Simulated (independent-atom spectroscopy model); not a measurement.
Model calculation of the refractive index n = 1 − δ + i β from Henke atomic scattering factors, independent atoms; the tables cover 30 eV to 30 keV.

The intended calculation: Cr₇Se₈, density 5.913 g/cm³, photon energy 5414.7 eV.

Question: This was typed. What does the program do?

```yaml
formula: Cr7Se8
density: 5.913   # g/cm3
photon_energy: 5.4147   # eV
```

Answer: It refuses the input: photon energy outside the tables. The energy was typed in keV where eV is read. The sound input gives δ = 3.567e-05 and β = 1.914e-06.
